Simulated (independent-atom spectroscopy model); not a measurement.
X-ray reflectivity of MoS₂ / Au / TiN / GaN / Si

Simulated: specular X-ray reflectivity by Parratt recursion with Névot-Croce roughness and Henke factors; no beam divergence or background; θ is the grazing angle of incidence, not 2θ. Photon energy 8047.8 eV; layers from the top.

```tsv
layer	density (g/cm³)	thickness (nm)	roughness of its top (nm)
MoS₂	4.37	2.24	0.42
Au	16.86	6.98	0.23
TiN	4.63	5.25	0.13
GaN	5.4	42.9	0.21
Si	2.33	substrate	0.46
```

(θ (°), log₁₀ R): (0.070, -0.01), (0.090, -0.01), (0.110, -0.02), (0.130, -0.02), (0.150, -0.02), (0.170, -0.03), (0.190, -0.03), (0.210, -0.03), (0.230, -0.04), (0.250, -0.04), (0.270, -0.05), (0.290, -0.06), (0.310, -0.07), (0.330, -0.08), (0.350, -0.10), (0.370, -0.11), (0.390, -0.13), (0.410, -0.16), (0.430, -0.17), (0.450, -0.22), (0.470, -0.25), (0.490, -0.28), (0.510, -0.35), (0.530, -0.43), (0.550, -0.47), (0.570, -0.57), (0.590, -0.72), (0.610, -0.81), (0.630, -0.91), (0.650, -1.15), (0.670, -1.37), (0.690, -1.47), (0.710, -1.72), (0.730, -2.24), (0.750, -2.53), (0.770, -2.71), (0.790, -3.97), (0.810, -3.11), (0.830, -2.83), (0.850, -2.99), (0.870, -2.59), (0.890, -2.30), (0.910, -2.33), (0.930, -2.45), (0.950, -2.31), (0.970, -2.18), (0.990, -2.23), (1.010, -2.37), (1.030, -2.32), (1.050, -2.22), (1.070, -2.28), (1.090, -2.43), (1.110, -2.44), (1.130, -2.36), (1.150, -2.41), (1.170, -2.60), (1.190, -2.68), (1.210, -2.62), (1.230, -2.68), (1.250, -2.92)

The reflectivity stays below one half from 0.51° on. Away from its ends the grid shows 6 minima deeper than 0.02 in log₁₀ R, and log₁₀ R is -2.9 at 1.25°. Above the critical angle this step would barely resolve the fastest fringes.
